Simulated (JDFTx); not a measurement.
System: CdAu(111) (Pm-3m bulk; lattice of mp-2757, not re-optimised at this level), 1x1 cell of 11 atoms in 11 planes (Cd outermost, slab composition Cd6Au5), area 19.57 Å² a face, 9.7 Å between the outermost planes in a cell 25.7 Å high; k mesh 6×6×1, Fermi width 0.01 Ha, no spin polarisation. Whether this polymorph is the ambient one wasn't checked.

Profiles through the double layer of this slab, charged, in CANDLE, water, 1 M KF; PBE, GBRV ultrasoft potentials, plane waves to 20/100 Ha, JDFTx (a modified build). z is the height above the outermost atoms, φ the plane-averaged electrostatic potential energy of an electron (zero in the bulk liquid), ρ_b the bound charge of solvent and ions, s the cavity shape function (0 in the solid, 1 in the liquid).

| z (Å) | n (e/Å³) | s | φ (eV) | ρ_b (10⁻³ e/Å³) |
|---|---|---|---|---|
| 0.89 | 0.0839 | 0.00 | -1.541 | -0.35 |
| 1.35 | 0.0203 | 0.00 | -0.747 | -3.17 |
| 1.80 | 0.0054 | 0.05 | -0.173 | -6.39 |
| 2.26 | 0.0014 | 0.24 | -0.054 | -1.13 |
| 2.72 | 0.0004 | 0.53 | -0.036 | 0.17 |
| 3.18 | 0.0001 | 0.80 | -0.029 | 0.06 |
| 3.64 | 0.0000 | 0.97 | -0.025 | 0.01 |
| 4.10 | 0.0000 | 1.00 | -0.021 | 0.00 |
| 4.56 | 0.0000 | 1.00 | -0.018 | -0.01 |
| 5.02 | 0.0000 | 1.00 | -0.016 | -0.01 |
| 5.48 | 0.0000 | 1.00 | -0.013 | -0.01 |
| 5.94 | 0.0000 | 1.00 | -0.012 | -0.01 |
| 6.39 | 0.0000 | 1.00 | -0.010 | -0.01 |
| 6.85 | 0.0000 | 1.00 | -0.009 | -0.01 |
| 7.31 | 0.0000 | 1.00 | -0.007 | 0.00 |
| 7.77 | 0.0000 | 1.00 | -0.006 | 0.00 |

Q: Is the electrode positively or negatively charged, and roughly by how much?

A: Positively: σ = 8.0 μC/cm² per face. The liquid's bound charge is of the opposite sign overall, and far from the surface φ decays with the screening length (3.0 Å).
